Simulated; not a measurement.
With PBE in a plane-wave PAW code, IrW in the orthorhombic phase (Pmma; Ir on 2f, W on 2e) relaxes to a = 4.480 Å, b = 2.785 Å, c = 4.857 Å. Ir has 12 nearest neighbours from 2.74 Å (anticuboctahedral); W has 12 nearest neighbours from 2.74 Å (anticuboctahedral). Its formation energy from the elements is -0.30 eV/atom, with no fitted shifts.

Electronic character: metallic (no gap).

The workflow started from a Materials Project entry (that database holds measured and hypothetical structures alike); the Crystallography Open Database files this formula in space group No. 51, but the cells were not matched. Its standing as an ambient phase is unchecked. The cell was relaxed with PBE under the symmetry of its start; whether a distortion lowers the energy is not shown. No spin polarisation was allowed. Axis ratios of metals converge slowly with the k-mesh, so a and c are less sure than the volume. The references are the lowest solids computed at this level, not always the standard phases. Scalar-relativistic: spin–orbit coupling is off unless named, which matters more the heavier the elements.

Potentials: the later of the program's two PAW sets.
